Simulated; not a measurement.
SiOs (CsCl type, Pm-3m) is relaxed with LDA in a plane-wave PAW code. What lattice parameters of the conventional cell result?

a = 2.919 Å.

Is it a metal or does it have a gap at this level?

No gap at this level.

The first step of the workflow began from a Materials Project structure, measured or hypothetical; the Crystallography Open Database copy checked does not list it. COD files the formula under space group No. 198, so this cell is another polymorph or a model. Whether it is the stable phase at ambient conditions was not checked. The LDA relaxation kept the symmetry of its start; its stability against distortions is not shown here. No spin polarisation was allowed. Spin–orbit coupling is left out wherever it is not named.

Potentials: the earlier of the program's two PAW sets. The files were generated under PBE; for other functionals the program regenerates the frozen cores, and for LDA and PBEsol the local potential too.
